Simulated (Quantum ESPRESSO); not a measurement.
Field gradients of BaReH₉ from the PAW reconstruction of the field gradient on a scalar-relativistic PBE ground state (a modified build of Quantum ESPRESSO, JTH datasets), 30 Ha, k-mesh 5×5×5 through Γ:

```
BaReH9
1.0
    3.54695     2.04784     2.49906
   -3.54695     2.04784     2.49906
    0.00000    -4.09567     2.49906
Ba Re H
1 1 9
Direct
  0.00000   0.00000   0.00000
  0.50000   0.50000   0.50000
  0.73654   0.26346   0.50000
  0.50000   0.73654   0.26346
  0.26346   0.50000   0.73654
  0.82199   0.67573   0.48297
  0.48297   0.82199   0.67573
  0.67573   0.48297   0.82199
  0.51703   0.32427   0.17801
  0.32427   0.17801   0.51703
  0.17801   0.51703   0.32427
```
Geometry: a computed entry of the Materials Project; it was not checked against measured cells. It is BaReH9 in R32; whether this form has been observed was not checked. Stability against distortions was not tested. The run has no spin polarisation.

Vzz is the sum of three terms, each taken along its main axis: the smooth valence density, the ions (nucleus and frozen core) with the augmentation charges of all other spheres, and the all-electron minus smooth density in the atom's own sphere. The split hangs on the datasets.  Cores are frozen. Against all-electron runs on small test molecules, this scheme's |Vzz| missed by −3 to +1 % on H. Ba, Re had no test against all-electron runs. Spin–orbit coupling is left out, a limit on Ba, Re.

```csv
site,smooth valence density,ions and other spheres,own sphere,Vzz (a.u.)
Ba (atom 1),-0.066,0.054,___,___
Re (atom 2),-0.026,0.024,___,___
"H1 (atoms 3, 4, 5)",-0.692,0.827,___,___
"H2 (atoms 6, 7, 8, 9, 10, 11)",-0.650,0.773,___,___
```

Problem. What belongs in the gaps?

Solution. 
- Ba (atom 1), own sphere: -1.302
- Ba (atom 1), Vzz (a.u.): -1.314
- Re (atom 2), own sphere: -0.256
- Re (atom 2), Vzz (a.u.): -0.258
- H1 (atoms 3, 4, 5), own sphere: 0.000
- H1 (atoms 3, 4, 5), Vzz (a.u.): 0.135
- H2 (atoms 6, 7, 8, 9, 10, 11), own sphere: 0.000
- H2 (atoms 6, 7, 8, 9, 10, 11), Vzz (a.u.): 0.122
